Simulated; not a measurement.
AgI:
```xyz
2
Lattice="0.0000 3.3091 3.3091 3.3091 0.0000 3.3091 3.3091 3.3091 0.0000" Properties=species:S:1:pos:R:3 pbc="T T T"
Ag     4.9637     4.9637     4.9637
I      0.0000     0.0000     0.0000
```

Relaxed with HSE06. Special points in fractions of this cell's reciprocal vectors: Γ (0.000, 0.000, 0.000); X (0.500, 0.000, 0.500); U (0.625, 0.250, 0.625); K (0.375, 0.375, 0.750); L (0.500, 0.500, 0.500); W (0.500, 0.250, 0.750).

Problem. List the band energies nearest the valence-band maximum at these points for HSE06 in a plane-wave PAW code.

Solution. In eV from the valence-band maximum; about four levels below and three above (degenerate sets whole), none deeper than 8.9 eV; points with the same levels are listed once.

```csv
k,below,above
Γ,-3.52 -3.52 0.00 0.00 0.00,2.51 7.04 7.04 7.04
X,-3.40 -2.76 -1.72 -1.72,4.75 5.04 9.58
U,-3.31 -3.14 -2.01 -1.38,5.12 6.16 8.77
L,-3.50 -3.50 -3.39 -0.69 -0.69,3.98 7.48 7.48
W,-3.25 -3.07 -2.00 -1.68,5.98 6.31 7.63
```

Space group F-43m (zinc blende). The cell was relaxed with HSE06 under the symmetry of its start. No spin polarisation was allowed. The hybrid was solved on a coarse mesh, the path and, where they were found, the r²SCAN edge points; its band edges are the extreme levels among these. Scalar-relativistic: spin–orbit coupling is off unless named, which matters more the heavier the elements.

Potentials: the later of the program's two PAW sets.
